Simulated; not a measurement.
Input:

Input:
```yaml
crystal:
  lattice:
    - [1.6176582412, -6.7317432863, 0.0]
    - [1.6176582412, 6.7317432863, 0.0]
    - [0.0, 0.0, 3.0565826255]
  atoms:
    - { symbol: Al, position: [0.697321355, 0.302678645, 0.25] }
    - { symbol: Al, position: [0.302678645, 0.697321355, 0.75] }
    - { symbol: B, position: [0.4700103942, 0.5299896058, 0.75] }
    - { symbol: B, position: [0.5299896058, 0.4700103942, 0.25] }
    - { symbol: Ru, position: [0.0941190041, 0.9058809959, 0.75] }
    - { symbol: Ru, position: [0.9058809959, 0.0941190041, 0.25] }
kpoints:
  mp_grid: { grid: [13, 13, 13] }
hamiltonian:
  xc: r2scan
  pseudopotentials: { paw: { folder: ./paw }, kind: paw }
scf:
  occupations: { method: gaussian, width: 0.05 }
checkpoint: { read: metal.run }
output: { write_density: true, elf: true, volumetric_format: npy }
basis: { fft_grid_basis: typed }
```

Output (shortened):

```
Pseudopotentials: kind: paw
Pseudopotential: Al, paw, valence charge 3
Pseudopotential: B, paw, valence charge 3
Pseudopotential: Ru, paw, valence charge 16
Functional definition: r2SCAN
Crystal: 6 atoms, lattice volume = 66.570 Å³
Basis set: ecut = 500 eV, 1683 PW (Γ), exchange–correlation on 216×216×96 points (64 copies of the dense FFT grid, shifted against one another)
Bands: 34, of which v1, the nominal top of the filled ones, is band 22 counted from 1 (21 counted from 0)
Symmetry: 8 space group operations
Space group: Cmcm (ITA 63), of the structure as read, at distance tolerance 4.1e-5 Å
k-points: 343 of 2197
PAW frozen core: Al, regenerated for the run's functional
PAW frozen core: B, regenerated for the run's functional
PAW frozen core: Ru, regenerated for the run's functional
Initial density: read from a saved state, or passed on in memory by an earlier SCF of this step, an earlier step, the calling program or the single point that …
Stability of the state it starts from, as read at its close in the unpolarized treatment …
Initial wavefunctions: pseudopotential atomic-orbital guess
Eigensolver: davidson
Functional: x = r2scan, c = r2scan; τ floored in thin density (d = 2e-4 eV/Å³)
iter 1 solved again at ethr=1.81e-7 eV; its pass at ethr=3.10e-3 eV (dr2=7.98e-5 eV) is discarded
SCF iter   1: F=—  HF=-13176.878278 eV  |F-HF|=—  |Δ(HF+E_count)|=         —  Δρ=3.92e-7  dr2=7.98e-11  dr2_τ=1.07e-11  ethr=1.81e-7  ⟨swp⟩=3.0  Hψ=79921  notcnv=0
all-band conjugate gradients solve this SCF's bands
preconditioner: auto → Kerker (q_TF=auto, 2.546 Å⁻¹)
SCF iter   2: F=-13176.878278 eV  HF=-13176.878278 eV  |F-HF|=3.64e-12  |Δ(HF+E_count)|=   3.43e-8  Δρ=1.84e-7  dr2=2.13e-11  dr2_τ=7.44e-12  ethr=1.00e-12  ⟨swp⟩=6.8  Hψ=47224  notcnv=0
SCF 1 converged in 2 iterations: F = -13176.878278 eV  dr2 = 2.13e-11
SCF converged after 2 iterations
Free energy (F): -13176.878278 eV
Harris-Foulkes:  -13176.878278 eV  (|F-HF|=3.64e-12)
Internal energy: -13176.874023 eV  (E = F + TS)
E sigma→0 (E₀):  -13176.876150 eV
Entropy (-TS):   -0.004255 eV (-0.709 meV/atom)
Fermi energy:    16.147460 eV
--- Per-component energies (eV) ---
  E_band       = -262.458474
  E_kinetic    = 1073.849184
  E_local      = -4373.049752  (includes V_loc(G=0)·N_el)
  E_nonlocal   = 865.318457
  E_hartree    = 1683.308930
  E_xc         = -463.903679
  E_vxc        = -630.117372  (∫ρ·V_xc dr)
  E_paw        = -8152.590134  (= ΣΔE_a)
  E_vpaw       = -606.887738  (= ΣTr[D̂ρ^β])
  E_aug_tail   = 0.001252  (compensation charges beyond the density's cutoff)
  E_vtau       = 41.809703  (kinetic-family band-sum trace: ∫τ·v_τ [+ j·A + Jᵃ·Aᵃ] dr)
  E_ewald      = -3809.029276
  E_core_change = -0.779005  (= ΣΔE_core)
  E_smearing   = -0.004255  (= −TS)
  E_closure    =  0.000000  (closes the sum)
  Σ components = -13176.878278   (vs F -13176.878278, Δ=0.00e0)
  [band-id]    e_kinetic+e_local+e_nonlocal+2·e_hartree+e_vxc+e_vpaw+e_augmentation_tail+e_vtau = -262.458405   (vs E_band -262.458474, Δ=6.88e-5)
--- Band table (eV; the first three rows and the last of 343) ---
  k-point 0: bands = ["-58.9656", "-58.9459", "-28.3590", "-28.2387", "-28.2093", "-28.1804", "-28.1291", "-28.0810", "2.0990", "5.7908", "6.2738", "10.8501", "11.2162", "11.2193", "11.2896", "11.6580", "12.9505", "13.8506", "14.5682", "14.9363", "15.1173", "15.1683", "17.1454", "17.9916", "18.5513", "19.5175", "20.7559", "21.5906", "21.6420", "22.5639", "23.5748", "24.1344", "24.4543", "25.0571"]
  k-point 1: bands = ["-58.9646", "-58.9455", "-28.3561", "-28.2372", "-28.2087", "-28.1865", "-28.1343", "-28.0914", "2.1871", "5.8655", "6.3816", "10.5265", "10.8726", "11.2695", "11.7034", "11.7691", "12.9782", "13.7494", "14.4744", "14.7196", "15.0606", "15.0859", "17.4507", "17.9248", "18.4670", "19.6876", "20.0368", "21.7232", "21.8939", "21.9623", "23.8300", "24.9310", "24.9613", "25.3817"]
  k-point 2: bands = ["-58.9617", "-58.9443", "-28.3484", "-28.2330", "-28.2070", "-28.2063", "-28.1458", "-28.1195", "2.4472", "6.0892", "6.6979", "9.6561", "10.9315", "11.3994", "11.8168", "11.9535", "13.0802", "13.3796", "14.3151", "14.3733", "14.9098", "14.9311", "17.6872", "18.0997", "18.1176", "19.2424", "20.0452", "20.9791", "22.0995", "22.3339", "24.5868", "25.2898", "25.9112", "26.7060"]
  k-point 342: bands = ["-58.9443", "-58.9419", "-28.3322", "-28.3277", "-28.2093", "-28.2073", "-28.2038", "-28.1982", "4.9778", "5.8067", "7.8167", "8.7525", "10.6345", "11.1576", "11.2990", "11.5234", "12.2238", "12.2830", "13.8586", "14.0885", "14.8856", "15.3842", "16.3439", "16.5922", "18.8387", "19.3809", "20.7980", "21.5245", "22.9467", "23.7048", "24.8643", "25.0033", "25.9459", "26.4217"]
  band table: 34 of 34 bands, residual norms ≤ 1.0e-3 eV
```

Cost: about 50 core-seconds (a rough figure) on shared cores.

The start of the workflow was typed in or built on a structure type; neither database checked (COD, Materials Project) lists it. Whether it is the stable phase at ambient conditions was not checked. The r²SCAN relaxation kept the symmetry of its start; whether a distortion lowers the energy is not shown. The run is not spin-polarised. Scalar-relativistic: spin–orbit coupling is off unless named, which matters more the heavier the elements.

Potentials: the earlier of the program's two PAW sets. The files were generated under PBE; for other functionals the program regenerates the frozen cores, and for LDA and PBEsol the local potential too.

The program is a plane-wave DFT code.
